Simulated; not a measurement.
Crystals of one structure type (chalcopyrite) and one family of elements, relaxed and computed with plane-wave PAW PBEsol.

```tsv
crystal	V (Å³/atom)	gap (eV)
ZnSiP2	18.71	1.16
ZnGeP2	19.69	1.07
CdSiP2	20.90	?
ZnSnP2	22.28	0.80
```

Question: Fit a straight line to E_g against V and predict the withheld value.

Answer: Least squares on the 3 shown rows: E_g = -0.102 × V + (3.073), with a scatter of 0.00. For CdSiP2 this gives 0.94. The run itself gave 1.24, outside the scatter: the line misses something about this case.

All cells were relaxed under the symmetry of their starts (and spin orders); stability against distortions was not tested throughout. Scalar-relativistic: spin–orbit coupling is off unless named, which matters more the heavier the elements.

Potentials: the later of the program's two PAW sets.
